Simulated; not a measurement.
## YbAg, a database entry at a rescaled volume

```
Ag Yb
1.0
     7.62708    0.00000    0.00000
     0.00000    4.69282    0.00000
     0.00000    0.00000    6.06046
Ag Yb
4 4
Cartesian
  0.3127 1.1732 3.6545
  3.5008 3.5196 0.6242
  4.1263 1.1732 5.4362
  7.3144 3.5196 2.4060
  1.2737 1.1732 0.8909
  2.5398 3.5196 3.9211
  5.0873 1.1732 2.1393
  6.3534 3.5196 5.1696
```

Level: PBE, no spin polarisation; 420 eV; 3×5×4 Γ-centred mesh; fermi-dirac occupations (width 0.1 eV); the program, fixed geometry.

(1) Is the cell too large or too small?

(2) Metal or insulator?

(3) What is the formation energy?

(4) What do density and ELF say about some of the short contacts?

Origin: a database entry at a rescaled volume. Caveats: no spin polarisation, so a magnetic state may lie lower; f levels without a U or exact exchange are poorly placed.

Results:

(1) The pressure is 0.2 GPa (compression positive), so with the atoms held at these fractions the cell is close to zero pressure; the forces are large, so a full relaxation may end otherwise. The principal stresses -1.6, 0.9, 1.3 GPa differ, so its shape would change too.

(2) It is a metal, with about 5.6 states/eV a cell as the mean within 0.25 eV of the Fermi level, mostly Yb d (47 %) and Yb f (28 %).

(3) -0.27 eV an atom against the elements' usual phases (free molecules for gases, crystals otherwise, with no correction for O₂ or N₂), so it is bound against them; other compounds may still compete. Relaxing would lower it.

(4) Ag–Ag at 2.73 Å: least valence density 0.30 e/Å³ and ELF 0.20 there. Ag–Yb at 2.93 Å: least valence density 0.20 e/Å³ and ELF 0.12 there. Both are smooth PAW fields, read partly inside the augmentation spheres.

Timing: the run behind this (8 atoms in its input) took 2.2 min of wall time on one thread (processor not recorded). The program was a development build.
